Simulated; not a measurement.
W2CS2:
```
CELL_PARAMETERS angstrom
      3.08001     0.00000     0.00000
     -1.54000     2.66737     0.00000
      0.00000     0.00000    38.00000
ATOMIC_POSITIONS crystal
  S  0.33333 0.66667 0.42332
  W  0.66667 0.33333 0.46512
  C  0.00000 0.00000 0.50090
  W  0.33333 0.66667 0.53410
  S  0.00000 0.00000 0.57668
```
The layer is periodic in x and y and isolated along z.

Relaxed with r²SCAN+D4. Special points in fractions of this cell's reciprocal vectors: Γ (0.000, 0.000, 0.000); M (0.500, 0.000, 0.000); K (0.333, 0.333, 0.000).

### Question
List the band energies nearest the Fermi level at these points for DFT-r²SCAN+D4 with spin–orbit coupling with PAW potentials.

### Answer
In eV from the Fermi level; about four levels below and three above (degenerate sets whole), none deeper than 8.9 eV; points with the same levels are listed once.

```csv
k,below,above
Γ,-0.60 -0.60 -0.59 -0.59,1.33 1.33 1.49 1.49
M,-2.02 -2.02 -0.43 -0.43,2.11 2.11 2.35 2.35
K,-3.83 -3.75 -1.02 -0.62,0.55 0.64 0.73
```

Space group P3m1 (M2XT2 MXene (mixed sites)-type). The layer was typed in or built on a layer type; whether it exists free-standing was not checked. Symmetry was held in the r²SCAN+D4 relaxation; whether a distortion lowers the energy is not shown. The run is not spin-polarised.

Potentials: the later of the program's two PAW sets.
